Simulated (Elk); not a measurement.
**Compton profiles of AlOs (Pm-3m)**

```
CELL_PARAMETERS angstrom
2.99791 0.00000 0.00000
0.00000 2.99791 0.00000
0.00000 0.00000 2.99791
ATOMIC_POSITIONS crystal
Al 0.00000 0.00000 0.00000
Os 0.50000 0.50000 0.50000
```

Unless marked otherwise, the numbers come from PBEsol, all-electron APW+lo in Elk 11.2.3 with local patches, scalar-relativistic. k mesh 10×10×10, Fermi-Dirac smearing of 0.054 eV, RKmax 7.5. Cell and positions are as listed in the database, not relaxed. This phase needn't be the one found at ambient conditions.

The momentum density of the 39 electrons in bands (cores left out) is summed up to 8 bohr⁻¹ and integrated over planes: J(p) = ∬ ρ(p) d²p⊥, in electrons a cell per bohr⁻¹, impulse approximation, no correlation correction.

(1) What are the directional profiles (Cartesian directions)?

(2) How many electrons have |p| along the first direction under 4 bohr⁻¹?

## Answers

(1) 

```tsv
p (bohr⁻¹)	J[100]	J[110]	J[111]
0.00	9.253	9.187	9.698
0.25	9.177	9.210	9.089
0.50	8.170	8.471	8.304
0.75	7.119	7.020	7.113
1.00	5.852	5.689	5.629
1.25	4.642	4.610	4.556
1.50	3.591	3.464	3.538
1.75	2.705	2.857	2.900
2.00	2.377	2.412	2.336
2.25	2.005	1.956	1.944
2.50	1.729	1.676	1.695
2.75	1.434	1.479	1.480
3.00	1.283	1.294	1.308
3.25	1.163	1.162	1.163
3.50	1.061	1.059	1.053
3.75	0.964	0.962	0.962
4.00	0.874	0.873	0.873
```

(2) Twice the area under J[100] is 29.17 (the cutoff trims the planes, and the coarse grid in p adds an error of a per cent or so) of 39; the rest lies at higher momentum, in the tails that orthogonality to the cores and any tightly bound shells give, or beyond the cutoff.

Keep in mind: no spin-orbit coupling on heavy atoms; this read-out of Elk was held against a second program or published values on a few crystals only; momentum cutoff trims the tails of tight shells; anisotropy of a metal carries mesh noise.

Cost: the Elk run behind this (2 atoms in its input, one SCF iteration) took 75 s (wall time) on one thread of Arm Neoverse V1. Command: `OMP_NUM_THREADS=1 elk`. The host was shared with other jobs, which can slow a run.
